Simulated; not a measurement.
The slice is one period of a (010) plane through atoms; its size isn't given.

All values below come from PBEsol (plane waves to 420 eV, PAW, scalar-relativistic). These are valence fields of a PAW run, semicore shells included where kept as valence: close to a nucleus they are smooth pseudo fields.

```
|999999776644332211111122334466779999|
|999988775544331111001111334455778899|
|888877664433221100000011223344667788|
|666655553322110000000000112233555566|
|555544332222110000000000112222334455|
|333333222211000000000000001122223333|
|222222111111111111111111111111112222|
|111111111111112222222222111111111111|
|111111111122223333333333222211111111|
|000011112222334444444444332222111100|
|000011112233445555665555443322111100|
|000011223344556666776666554433221100|
|000011223344556677777766554433221100|
|000011223344667777887777664433221100|
|000011223344556677777766554433221100|
|000000223344556677777766554433220000|
|000000112233445566666655443322110000|
|000000112233445555555555443322110000|
|000000112222334444444444332222110000|
|111111112222333344444433332222111111|
|222222222222333344444433332222222222|
|333333333333333344444433333333333333|
|555544443333333333443333333333444455|
|666666554444333333333333334444556666|
|888877665544443333333333444455667788|
|999988776655443333333333445566778899|
|999999886655443322222233445566889999|
|999999886655332222222222335566889999|
```
Scale: ten equal steps from -1.16 (start of '0') to 0.88 (end of '9'), in the order '0123456789'. Values: log₁₀ of the valence density in e/Å³. The map has 18 points along u (two characters each, u = 0 at the left) and 28 along v (v = 0 in the bottom row). The scale is logarithmic, as a density can span decades between atoms and voids.

```
|xxx8875210125788xx|
|xx898742000247898x|
|999975310001357999|
|999863100000136899|
|987631000000013678|
|665310000000001356|
|332100001110000123|
|110000134543100001|
|000012467876421000|
|000125789998752100|
|000246899999864200|
|001257999999975210|
|001358999999985310|
|001257899999875210|
|000257899999875200|
|000146899999864100|
|000125789998752100|
|000013577877531000|
|000012345554321000|
|000011223332211000|
|222111122222111122|
|554322122222122345|
|887643222222234678|
|999874322222347899|
|999986422122468999|
|xx899752111257998x|
|xxx9985311135899xx|
|xxx8986311136898xx|
```
Scale: ten equal steps from 0.02 (start of '0') to 0.86 (end of '9'), in the order '0123456789'. Values: electron localisation function (ELF). The map has 18 points along u (one character each, u = 0 at the left) and 28 along v (v = 0 in the bottom row). Points within 0.4 Å of a nucleus are blanked (x), as the pseudised field means little there.

Problem. Which relaxed crystal do these maps come from?
A) GeO₂ (rutile)
B) hypothetical HfS₂ (rutile)
C) hypothetical SnSe₂ (rutile)

Solution. A, GeO₂ (rutile). Atoms on the slice: O at (0.00, 0.00)

All were relaxed with their symmetry unable to fall. At this level the bands of SnSe2 touch or barely overlap. HfS2 is run without spin polarisation. HfS2 was placed on the rutile prototype; in this space group it isn't among the measured cells at hand, so it is a hypothetical phase, unless it forms under other conditions; the measured ambient cells at hand have space group No. 164. SnSe2 was placed on the rutile prototype; in this space group it isn't among the measured cells at hand, so it is a hypothetical phase, unless it forms under other conditions; the measured ambient cells at hand have space group No. 164. Spin-orbit coupling is left out.
